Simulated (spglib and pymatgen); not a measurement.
## Rb2PtCl6: one structure

```cif
data_Cl24Pt4Rb8
_chemical_formula_sum 'Rb8 Pt4 Cl24'
_space_group_name_H-M_alt 'Fm-3m'
_space_group_IT_number 225
_space_group_name_Hall '-F 4 2 3'
_cell_length_a 9.97464
_cell_length_b 9.97464
_cell_length_c 9.97464
_cell_angle_alpha 90.000
_cell_angle_beta 90.000
_cell_angle_gamma 90.000
loop_
_atom_site_label
_atom_site_type_symbol
_atom_site_symmetry_multiplicity
_atom_site_Wyckoff_symbol
_atom_site_fract_x
_atom_site_fract_y
_atom_site_fract_z
_atom_site_occupancy
Rb1 Rb 8 c 0.25000 0.25000 0.25000 1
Pt1 Pt 4 a 0.00000 0.00000 0.00000 1
Cl1 Cl 24 e 0.00000 0.00000 0.23414 1
```

Q: Which lines does a powder of this crystal give with Ag Kα radiation (λ = 0.560885 Å)?

A: Simulated powder pattern, Ag Kα, λ = 0.560885 Å (kinematic, ideal powder, no thermal factors, no anomalous dispersion; the 30 strongest lines at most, above 1 %, up to 2θ = 30°):

| 2θ (°) | I/Imax (%) | hkl |
|---|---|---|
| 5.58 | 100 | (111) |
| 6.45 | 11 | (200) |
| 9.12 | 92 | (220) |
| 10.70 | 50 | (311) |
| 11.18 | 16 | (222) |
| 12.91 | 74 | (400) |
| 14.08 | 19 | (331) |
| 14.45 | 5.2 | (420) |
| 15.83 | 46 | (422) |
| 16.80 | 29 | (511)+(333) |
| 18.30 | 54 | (440) |
| 19.15 | 29 | (531) |
| 19.42 | 2.9 | (442)+(600) |
| 20.49 | 25 | (620) |
| 21.25 | 8.4 | (533) |
| 21.50 | 4.8 | (622) |
| 22.46 | 19 | (444) |
| 23.17 | 18 | (551)+(711) |
| 23.39 | 1.7 | (640) |
| 24.29 | 30 | (642) |
| 24.94 | 14 | (553)+(731) |
| 26.00 | 9.0 | (800) |
| 26.61 | 1.7 | (733) |
| 26.81 | 1.7 | (644)+(820) |
| 27.60 | 14 | (822)+(660) |
| 28.18 | 10 | (751)+(555) |
| 28.38 | 1.7 | (662) |
| 29.13 | 25 | (840) |
| 29.68 | 10 | (911)+(753) |

The structure is the DFT-relaxed one (GGA, GGA+U or r2SCAN) of Materials Project entry mp-23350. Analysis: spglib and pymatgen, 0.01 Å.
